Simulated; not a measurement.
ZnPbO3:
Space group R3c, hexagonal axes (No. 161); a = 5.4292 Å, b = 5.4292 Å, c = 14.3555 Å, α = 90.00°, β = 90.00°, γ = 120.00°

```json
[
 {"atom": "Zn", "site": "6a", "symmetry": "3.", "x": "0.0000", "y": "0.0000", "z": "0.4993"},
 {"atom": "Pb", "site": "6a", "symmetry": "3.", "x": "0.0000", "y": "0.0000", "z": "0.2813"},
 {"atom": "O", "site": "18b", "symmetry": "1", "x": "0.3754", "y": "0.0262", "z": "0.2229"}
]
```
(The calculation used a cell of 10 atoms; values per cell refer to that cell.)

Relaxed at zero pressure with plane-wave PAW r²SCAN.

Problem. The volume is raised by 6 % and shape and atoms relax at that volume. What pressure results, and how do the axes share the change?

Solution. -7.5 GPa; a 1.5 %, b 1.5 %, c 2.9 %; the energy rises by 18 meV/atom.

Problem. The gap sampled on the k-mesh is 0.23 eV before. And after?

Solution. 0.14 eV.

Problem. Give the new structure.

Solution. 
Space group R3c, hexagonal axes (No. 161); a = 5.510 Å, b = 5.510 Å, c = 14.772 Å, α = 90.00°, β = 90.00°, γ = 120.00°

| atom | site | symmetry | x | y | z |
|---|---|---|---|---|---|
| Zn | 6a | 3. | 0.0000 | 0.0000 | 0.4990 |
| Pb | 6a | 3. | 0.0000 | 0.0000 | 0.2164 |
| O | 18b | 1 | 0.0122 | 0.3073 | 0.1118 |

This table has the polar c axis pointing the opposite way from the first one, so the z values can't be compared directly; the polarity did not switch. The phase is kept; no other phase was compared at this pressure.

The first step of the workflow began from a Materials Project structure, measured or hypothetical; the Crystallography Open Database copy checked does not list it. The structure is of the LiNbO3 type, an ordered polar derivative of corundum (R-3c). Its standing as an ambient phase is unchecked. Symmetry was held in the r²SCAN relaxation; of distortions, only those at the zone centre were tested. Scalar-relativistic: spin–orbit coupling is off unless named, which matters more the heavier the elements.

Potentials: the later of the program's two PAW sets.
